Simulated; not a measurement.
A starting guess for SrO:

```yaml
crystal:
  lattice:
    - [0.00000, 2.58066, 2.58066]
    - [2.58066, 0.00000, 2.58066]
    - [2.58066, 2.58066, 0.00000]
  atoms:
    - { symbol: Sr, position: [0.00000, 0.00000, 0.00000] }
    - { symbol: O, position: [0.50000, 0.50000, 0.50000] }
```

Problem. What pressure does PBEsol in a plane-wave PAW code find here?

Solution. -2.0 GPa.

Problem. Cell and atoms are relaxed under the start's symmetry. What changes?

Solution. The volume shrinks by 2.2 % and the energy changes by -2 meV/atom; space group Fm-3m. Structure at the end of this first relaxation, on a coarse k-mesh:
```yaml
crystal:
  lattice:
    - [0.00000, 2.56121, 2.56121]
    - [2.56121, 0.00000, 2.56121]
    - [2.56121, 2.56121, 0.00000]
  atoms:
    - { symbol: Sr, position: [0.00000, 0.00000, 0.00000] }
    - { symbol: O, position: [0.50000, 0.50000, 0.50000] }
```

The PBEsol relaxation kept the symmetry of its start.

Potentials: the later of the program's two PAW sets.
